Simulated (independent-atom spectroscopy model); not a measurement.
**Data sheet for LaRu₂ from an independent-atom model**

Density 9.886 g/cm³ (from a cell in the Crystallography Open Database); formula mass 341 g/mol; mass fractions La 40.7 %, Ru 59.3 %.

**X-ray fluorescence.** Simulated primary fluorescence of a thick homogeneous sample (Sherman equation, xraylib cascade cross sections); no secondary enhancement or detector response. Only a fixed set of main lines is modelled (Kα, Kβ; from Sc Lℓ, Lη, Lα, Lβ1-4,6,15, Lγ1-3; from Gd Mα and Mβ, which are rough), and Siegbahn partners within 80 eV are merged at their weighted mean. Lines under 1 keV or 0.3 % are left out.

Conditions: 40 keV photons, incidence 45°, take-off 45° from the surface.

| energy (keV) | assignment | relative intensity | depth (μm) |
| --- | --- | --- | --- |
| 4.649 | La Lα1,2 | 0.76 | 1.2 |
| 5.042 | La Lβ1 | 0.49 | 1.5 |
| 19.150 | Ru Kα2 | 34.2 | 16 |
| 19.279 | Ru Kα1 | 65.5 | 17 |
| 21.649 | Ru Kβ1,3 | 20.4 | 20 |
| 22.074 | Ru Kβ2 | 3.4 | 20 |
| 33.034 | La Kα2 | 53.6 | 19 |
| 33.442 | La Kα1 | 100.0 | 20 |
| 37.720 | La Kβ3 | 11.6 | 23 |
| 37.801 | La Kβ1 | 22.6 | 23 |
| 38.728 | La Kβ2 | 7.6 | 23 |

The depth is the 1/e sampling depth of each line in this geometry.

**Electron mean free paths.** Calculated: TPP-2M for λ, Dirac partial waves of free atoms for elastic scattering, and the effective attenuation length L = λ(1 − 0.738 ω), ω being the single-scattering albedo. The TPP-2M gap parameter is set to 0, which shortens the paths if the solid is an insulator. Both formulas are extrapolated above 2 keV.

TPP-2M valence count per formula unit: 25; free-electron plasmon energy 24.5 eV.

| energy (eV) | inelastic λ (nm) | elastic (nm) | transport (nm) | albedo | attenuation length (nm) |
| --- | --- | --- | --- | --- | --- |
| 100 | 0.458 | 0.189 | 0.763 | 0.375 | 0.331 |
| 1000 | 1.62 | 0.639 | 3.50 | 0.317 | 1.24 |
| 1010 | 1.64 | 0.642 | 3.54 | 0.316 | 1.25 |
| 1200 | 1.86 | 0.702 | 4.34 | 0.300 | 1.45 |
| 1250 | 1.92 | 0.717 | 4.56 | 0.296 | 1.50 |
| 1400 | 2.09 | 0.760 | 5.22 | 0.286 | 1.65 |
| 2000 | 2.76 | 0.920 | 8.17 | 0.252 | 2.24 |
| 5000 | 5.77 | 1.56 | 29.0 | 0.166 | 5.06 |

**X-ray optical constants.** Calculated from Henke scattering factors for independent atoms, n = 1 − δ + iβ; rough below about 100 eV and near edges. The attenuation length counts photoabsorption alone, and no critical angle is given where β exceeds 0.3 δ.

```csv
hν (eV),δ,β,attenuation length (μm),critical angle (°)
91.84,5.538e-02,1.129e-02,0.0951,19.1
153,3.515e-02,8.333e-03,0.0774,15.2
524.9,3.328e-03,2.436e-03,0.0772,–
740,1.887e-03,9.626e-04,0.139,–
929.7,1.354e-03,8.220e-04,0.129,–
1740,4.943e-04,1.316e-04,0.431,1.80
4510.8,8.062e-05,1.324e-05,1.65,0.728
6403.8,4.069e-05,6.911e-06,2.23,0.517
10600,1.548e-05,1.097e-06,8.48,0.319
13200,9.942e-06,4.841e-07,15.4,0.255
```

The total electron density is 2.53 per Å³.
